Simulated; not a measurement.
# Structures of BaAlGe: which is lowest?

Plane-wave DFT with scalar-relativistic PAW potentials, cutoff 420 eV, Γ-centred meshes chosen by cell and gap, Gaussian smearing with energies taken to zero width. Every cell was relaxed (cell and atoms) in a run of its own, within the symmetry of its start. Functional: PBE.

Relaxed structures (starts from databases or built by putting these elements on another compound's sites):
A. P4/nmm, 6 atoms in the computed cell, a = 4.357 Å, c = 9.872 Å; sites (symmetry × multiplicity) Ba 4mm × 2, Al -4m2 × 2, Ge 4mm × 2; start: built
B. Pnma, 12 atoms in the computed cell, a = 7.712 Å, b = 4.299 Å, c = 10.227 Å; sites (symmetry × multiplicity) Ba .m. × 4, Al .m. × 4, Ge .m. × 4; start: built
C. P6_3/mmc, 6 atoms in the computed cell, a = 4.374 Å, c = 10.350 Å; sites (symmetry × multiplicity) Ba -3m. × 2, Al -6m2 × 2, Ge -6m2 × 2; start: built
D. P-6m2, 3 atoms in the computed cell, a = 4.382 Å, c = 5.174 Å; sites (symmetry × multiplicity) Ba -6m2 × 1, Al -6m2 × 1, Ge -6m2 × 1; start: database
E. P4/nmm, 6 atoms in the computed cell, a = 4.827 Å, c = 7.692 Å; sites (symmetry × multiplicity) Ba 4mm × 2, Al 4mm × 2, Ge -4m2 × 2; start: built

**Question.** Rank them by energy. Could pressure change the order?

**Answer.**
| structure | group | E − E(lowest) (meV/atom) | V (Å³/atom) | gap on mesh (eV) |
| --- | --- | --- | --- | --- |
| C | P6_3/mmc | 0.0 | 28.58 | 0.00 |
| D | P-6m2 | 3.2 | 28.68 | 0.00 |
| B | Pnma | 8.6 | 28.26 | 0.00 |
| A | P4/nmm | 78 | 31.23 | 0.00 |
| E | P4/nmm | 151 | 29.87 | 0.00 |

C and D are level within the 5 meV/atom that separate runs leave open. The two lowest differ in volume by under 3 %, too little for a first-order estimate of what pressure does to that pair (other pairs aren't weighed here). Other structures may lie lower than all of these, and vibrations aren't counted.

Spin-orbit coupling is left out, which matters for the bands of heavy elements.

Timing: 5 timed runs behind this (PBE cell relaxation; inputs of 3 to 12 atoms) took 51 s to 5.2 min of wall time each (median 58 s), on one thread of Arm Neoverse V2 or Intel Xeon 6975P-C (Granite Rapids), where recorded. Launch command of the longest: `dft run input.yaml --threads 1 --pin off --max-ram 2560MiB --backend cpu --events-out ev --progress --plain --runs-dir out`. Some hosts were shared, so the times are rough. The program was a development build.
